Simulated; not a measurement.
# Profile along the B–As line in hypothetical BAs (space group Pnma)

hypothetical BAs (space group Pnma)

```
BAs
1.0
    6.63806     0.00000     0.00000
    0.00000     3.43927     0.00000
    0.00000     0.00000     5.70976
B As
4 4
Direct
  0.66010   0.75000   0.90110
  0.83990   0.25000   0.40110
  0.33990   0.25000   0.09890
  0.16010   0.75000   0.59890
  0.33694   0.75000   0.89147
  0.16306   0.25000   0.39147
  0.66306   0.25000   0.10853
  0.83694   0.75000   0.60853
```

Fields along a shortest B–As line of a (100) plane (2.09 Å), from B to As, interpolated on the slice's grid (step about 0.3 Å). These are PBE (plane waves to 420 eV, PAW, scalar-relativistic) values and carry that method's errors. k mesh 5×10×6. These are valence fields of a PAW run, semicore shells included where kept as valence: close to a nucleus they are smooth pseudo fields. BAs was placed on the given prototype; in this space group it isn't among the measured cells at hand, so it is a hypothetical phase, unless it forms under other conditions; the measured ambient cells at hand have space group No. 216. BAs was relaxed with its symmetry unable to fall.

```csv
distance from B (Å),valence electron density (e/Å³),electron localisation function
0.00,0.25,x
0.21,0.41,x
0.42,0.73,0.38
0.63,0.77,0.80
0.84,0.73,0.89
1.04,0.76,0.86
1.25,1.04,0.74
1.46,2.67,0.55
1.67,9.91,0.25
1.88,25.00,x
2.09,33.92,x
```

x: too close to a nucleus for the ELF to mean much.

Density on the B–As line (2.09 Å) at its midpoint: 0.76 e/Å³. ELF at that point: 0.86. ELF maximum in the middle third of the B–As line: 0.89, 0.8 Å from B.
